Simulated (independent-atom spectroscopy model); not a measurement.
Peak areas are calculated for a homogeneous solid (computed cross sections, dipole angular factors, TPP-2M paths, tabulated binding energies of the elements, no chemical shifts). The TPP-2M gap parameter is set to 0, which shortens the paths if the solid is an insulator. Listed are full shells bound by more than 14 eV, with kinetic energy above 150 eV and area above 1 % of the strongest (a doublet is listed only if both partners pass the cuts on binding and kinetic energy, and then whole if its stronger partner passes 1 %); Auger lines and the 2s levels of N, O and F are left out, and shallow levels are bands in real solids. Conditions: photon energy 1486.7 eV, 90° between source and analyser; density 15.046 g/cm³.

**Question.** Every element of the compound shows at least one peak. Which elements are present, and in what ratio?

```
binding energy (eV)  relative intensity
               22.0                 3.7
               32.0                 1.3
               51.7                11.3
               65.3                 4.9
               71.2                83.8
               74.5                65.9
              101.7                 5.1
              127.7                24.5
              133.0                17.0
              188.0                 1.5
              257.0                15.8
              284.0                 7.3
              314.6               100.0
              331.6                66.7
              360.0                 6.2
              519.4                46.2
              609.1                16.0
              725.4                14.1
             1127.5                66.3
             1158.6                42.8
```

In this model the signal per atom, relative to the largest, is 1.00 for the peak at 1127.5, 0.647 for the peak at 314.6, 0.0340 for the peak at 188.0.

**Answer.** Eu₃B₂Pt₇. Assignments: 22.0 Eu 5p, 32.0 Eu 5s, 51.7 Pt 5p3/2, 65.3 Pt 5p1/2, 71.2 Pt 4f7/2, 74.5 Pt 4f5/2, 101.7 Pt 5s, 127.7 Eu 4d5/2, 133.0 Eu 4d3/2, 188.0 B 1s, 257.0 Eu 4p3/2, 284.0 Eu 4p1/2, 314.6 Pt 4d5/2, 331.6 Pt 4d3/2, 360.0 Eu 4s, 519.4 Pt 4p3/2, 609.1 Pt 4p1/2, 725.4 Pt 4s, 1127.5 Eu 3d5/2, 1158.6 Eu 3d3/2. Intensity over signal per atom gives Eu 66.3/1.00 ≈ 66, Pt 100.0/0.647 ≈ 150, B 1.5/0.0340 ≈ 44, in the ratio 3 : 7 : 2.
